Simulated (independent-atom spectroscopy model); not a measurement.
## Angle-resolved photoemission from 21 nm AlAs on Si

Calculated: angle-resolved photoelectron peak ratio of a uniform film on a substrate, with effective attenuation lengths from TPP-2M inelastic mean free paths (nominal band gaps) corrected for elastic scattering by the single-scattering albedo, Dirac-Hartree-Slater cross sections, magic-angle geometry in the dipole approximation. Angles are from the surface normal. Film AlAs (3.69 g/cm³) on Si (2.33 g/cm³), photon energy 9251.7 eV, peaks As 2s (film) and Si 1s (substrate).

Attenuation lengths: 11.9 nm for the film peak in the film, 11.5 nm for the substrate peak in the film and 12.1 nm in the substrate.

The ratio is R = R∞·[1 − exp(−d/(L_f cos θ))]/exp(−d/(L_s cos θ)), with L_f and L_s the first two lengths and R∞ = 0.6220 the ratio of the bulk signals, which holds the third.

```csv
emission angle (°),film/substrate ratio
0,3.22
10,3.33
20,3.70
30,4.49
40,6.12
45,7.61
50,10.1
55,14.5
```
